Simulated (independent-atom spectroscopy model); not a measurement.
X-ray fluorescence of LuBi₂BrO₄

Material: LuBi₂BrO₄, density 9.095 g/cm³ (from a cell in the Crystallography Open Database). Simulated primary fluorescence of a thick homogeneous sample (Sherman equation, xraylib cascade cross sections); no secondary enhancement or detector response. Only a fixed set of main lines is modelled (Kα, Kβ; from Sc Lℓ, Lη, Lα, Lβ1-4,6,15, Lγ1-3; from Gd Mα and Mβ, which are rough), and Siegbahn partners within 80 eV are merged at their weighted mean. Lines under 1 keV or 0.3 % are left out.

Conditions: 17.479 keV photons, incidence 60°, take-off 40° from the surface.

```csv
energy (keV),assignment,relative intensity,depth (μm)
2.422,"Bi Mα1,2",2.3,0.48
2.525,Bi Mβ,1.4,0.51
6.753,Lu Lℓ,0.45,2.0
7.650,"Lu Lα1,2",12.8,2.6
8.607,Lu Lβ4,1.8,3.1
8.709,Lu Lβ1,10.1,3.2
8.847,Lu Lβ3,2.4,3.3
9.048,"Lu Lβ2,15",2.9,3.4
9.419,Bi Lℓ,5.1,3.1
10.144,Lu Lγ1,2.0,3.5
10.490,"Lu Lγ2,3",1.1,3.4
10.731,Bi Lα2,11.2,3.5
10.839,Bi Lα1,100.0,3.5
11.712,Bi Lη,1.9,3.8
11.908,"Br Kα1,2",48.5,3.9
12.480,Bi Lβ6,1.8,4.2
12.691,Bi Lβ4,6.2,4.3
12.976,"Bi Lβ2,15",27.1,4.4
13.024,Bi Lβ1,79.6,4.5
13.211,Bi Lβ3,7.0,4.5
13.290,"Br Kβ1,3",8.6,4.6
13.469,Br Kβ2,0.50,3.5
15.248,Bi Lγ1,14.8,4.0
15.582,Bi Lγ2,1.5,4.1
15.709,Bi Lγ3,1.8,4.2
```

The depth is the 1/e sampling depth of each line in this geometry.

No peak is listed for O: its lines are not excited, lie outside the range or fall under the cut.
